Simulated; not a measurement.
Computed with an electronic-structure code, DFT PBE, scalar-relativistic, plane waves, PAW. All cells share a 420 eV cutoff and Γ-centred k meshes spaced about 0.3 Å⁻¹ or finer (0.25 for metals, 2π included). Collinear spin in cells that started with moments and kept them past the coarse steps, no spin elsewhere.

All energies are static (0 K, no zero-point motion). All come from trial cells, and lower structures may exist.

Problem. These unrelaxed guesses for KCoF3 are each relaxed within their symmetry. Order them by the energy at which they end, lowest first.
1.

```
CELL_PARAMETERS angstrom
4.19289 0.00000 0.00000
-2.09644 3.63115 0.00000
0.00000 0.00000 6.61639
ATOMIC_POSITIONS crystal
K 0.66667 0.33333 0.22507
Co 0.33333 0.66667 0.77965
F 0.00000 0.00000 0.00449
F 0.33333 0.66667 0.36494
F 0.66667 0.33333 0.62586
```

2.

```
CELL_PARAMETERS angstrom
0.00000 4.52626 4.52626
4.52626 0.00000 4.52626
4.52626 4.52626 0.00000
ATOMIC_POSITIONS crystal
K 0.75000 0.75000 0.75000
K 0.25000 0.25000 0.25000
Co 0.50000 0.50000 0.50000
Co 0.00000 0.00000 0.00000
F 0.76847 0.23153 0.23153
F 0.23153 0.23153 0.76847
F 0.23153 0.76847 0.76847
F 0.23153 0.76847 0.23153
F 0.76847 0.23153 0.76847
F 0.76847 0.76847 0.23153
```

Solution. 2 (ends in Pm-3m, cubic perovskite type, 0 meV/atom), 1 (ends in P3m1, 177 meV/atom).

In such compounds of Co a zero gap at this level may well be an artefact, since no Hubbard U is applied. Another magnetic order may lie lower. Cells relaxed within their symmetry can be saddle points. The Pm-3m cell has the structure into which a cell as deposited in COD relaxes. Some structure types and database cells were kept out of the candidates from the start, so a known form may be missing.

Time and hardware: 6 of the runs behind this (PBE cell relaxation; inputs of 5 to 10 atoms) needed 23 s to 3.5 min of wall time each (median 52 s), on one thread of Arm Neoverse V2. Launch command: `dft run input.yaml --threads 1 --pin off --max-ram 2560MiB --backend cpu --events-out ev --progress --plain --runs-dir out`. The hosts were shared, and the program was a development build.
